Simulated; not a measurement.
An input for a plane-wave PAW code:

```yaml
crystal:
  lattice:
    - [-2.3502342509, 2.3502342509, 4.2251625473]
    - [2.3502342509, -2.3502342509, 4.2251625473]
    - [2.3502342509, 2.3502342509, -4.2251625473]
  atoms:
    - { symbol: Ac, position: [0.0, 0.0, 0.0] }
    - { symbol: Ga, position: [0.5, 0.5, 0.0] }
    - { symbol: Ga, position: [0.75, 0.25, 0.5] }
    - { symbol: Ga, position: [0.25, 0.75, 0.5] }
basis:
  ecutwfc: 600
  ecutrho_ratio: 5
kpoints:
  mp_grid: { grid: [10, 10, 10] }
  band_path:
    path:
      - [[0.0, 0.0, 0.0], [0.0, 0.0, 0.5], [0.25, 0.25, 0.25], [0.0, 0.5, 0.0], [0.0, 0.0, 0.0], [0.5, 0.5, -0.5], [0.3273527, 0.6726473, -0.3273527]]
      - [[-0.3273527, 0.3273527, 0.3273527], [0.0, 0.0, 0.0]]
      - [[0.0, 0.0, 0.5], [-0.1547054, 0.1547054, 0.5]]
      - [[0.5, 0.5, -0.1547054], [0.5, 0.5, -0.5]]
    npoints: 14
hamiltonian:
  xc: pbesol
scf:
  occupations: { method: gaussian, width: 0.05 }
output:
  forces: true
  stress: true
  eigenvalues: true
  populations: true
  hubbard: { sites: [{ species: Ac, l: f }] }
  dos: { projected: true, de: 0.02, nscf_kmesh: { grid: [15, 15, 15] } }
  bader: false
```

The cell came from substitution into a structure type; no database entry of this phase was matched, which doesn't show that none exists.

What will the run give?

Pressure 0.0 GPa, gap on the mesh zero (metallic) (PBEsol, scalar-relativistic).

What the program printed, in part:

```
Pseudopotentials: kind: paw
Pseudopotential: Ac, paw, valence charge 21, recommended cutoff 590 eV (normal), Ac.paw
Pseudopotential: Ga, paw, valence charge 13, recommended cutoff 420 eV (normal), Ga.paw
Crystal: 4 atoms, lattice volume = 93.352 Å³
Basis set: ecut = 600 eV, 3121 PW (Γ), exchange–correlation on 100×100×100 points (8 copies of the dense FFT grid, shifted against one another)
Bands: 36, of which v1, the nominal top of the filled ones, is band 30 counted from 1 (29 counted from 0)
Symmetry: 16 space group operations
Space group: I4/mmm (ITA 139), of the structure as read, at distance tolerance 4.5e-5 Å
k-points: 102 of 1000
Initial density: superposition of atomic densities (chi_scale 0.1, normalization cell, long waves kept (reshape's long-wave potential 0.00 eV rms))
Initial wavefunctions: pseudopotential atomic-orbital guess
Functional: x = pbesol(κ = 0.804, μ = 0.12346), c = pbesol(β = 0.046)
```

```
SCF iter   1: F=—  HF=-27090.648085 eV  |F-HF|=—  |Δ(HF+E_count)|=         —  Δρ=4.92e-2  dr2=4.19e0
SCF iter   2: F=—  HF=-27089.585584 eV  |F-HF|=—  |Δ(HF+E_count)|=    1.06e0  Δρ=2.23e-2  dr2=1.18e0
SCF iter   3: F=—  HF=-27089.216149 eV  |F-HF|=—  |Δ(HF+E_count)|=   3.69e-1  Δρ=1.37e-2  dr2=3.99e-1
SCF iter   4: F=—  HF=-27089.072712 eV  |F-HF|=—  |Δ(HF+E_count)|=   1.43e-1  Δρ=3.77e-3  dr2=1.38e-2
SCF iter   5: F=—  HF=-27089.072647 eV  |F-HF|=—  |Δ(HF+E_count)|=   6.55e-5  Δρ=1.05e-3  dr2=9.24e-4
SCF iter   6: F=—  HF=-27089.072409 eV  |F-HF|=—  |Δ(HF+E_count)|=   2.38e-4  Δρ=2.90e-4  dr2=9.50e-5
SCF iter   7: F=—  HF=-27089.072434 eV  |F-HF|=—  |Δ(HF+E_count)|=   2.58e-5  Δρ=1.85e-4  dr2=4.03e-5
SCF iter   8: F=—  HF=-27089.072417 eV  |F-HF|=—  |Δ(HF+E_count)|=   1.70e-5  Δρ=4.40e-5  dr2=3.38e-6
SCF iter   9: F=—  HF=-27089.072417 eV  |F-HF|=—  |Δ(HF+E_count)|=   7.50e-7  Δρ=1.17e-5  dr2=2.08e-7
SCF iter  10: F=-27089.072417 eV  HF=-27089.072417 eV  |F-HF|=1.79e-9  |Δ(HF+E_count)|=   2.87e-8  Δρ=2.43e-6  dr2=7.25e-9
```

```
SCF 1 converged in 10 iterations: F = -27089.072417 eV  dr2 = 7.25e-9
NSCF: frozen V_eff on 130 k-points
NSCF: frozen V_eff on 288 k-points
SCF converged after 10 iterations
Free energy (F): -27089.072417 eV
E sigma→0 (E₀):  -27089.071617 eV
Entropy (-TS):   -0.001599 eV (-0.400 meV/atom)
Fermi energy:    11.780170 eV
--- Forces (eV/Å), atoms counted from 1 ---
  atom   1  Ac     0.00000000     0.00000000     0.00000000
  atom   2  Ga     0.00000000     0.00000000     0.00000000
  atom   3  Ga     0.00000000     0.00000000     0.00000000
  atom   4  Ga     0.00000000     0.00000000     0.00000000
--- Stress (GPa, compression-positive) ---
        0.005349       0.000000       0.000000
        0.000000       0.005349       0.000000
        0.000000       0.000000      -0.010762
  P = ⅓ Tr σ =  0.0000 GPa ( 0.000 kbar)
--- Löwdin populations: 4 sites ---
  site symbol       q [e]
     0     Ac     21.2533
     1     Ga     12.8909
     2     Ga     12.9058
     3     Ga     12.9058
--- Occupation matrices: 1 shell (Löwdin-built; ε = 2.00e-2, provisional) ---
  Ac0 f_5F -      Tr n = 0.2758  λ = 0.028 0.034 0.034 0.038 0.046 0.046 0.051
```

No spin–orbit coupling, a notable omission for heavy elements.

Run time: the PBEsol single point behind this (4 atoms in its input) needed 40 s on 4 threads (processor not recorded). The program was a development build.
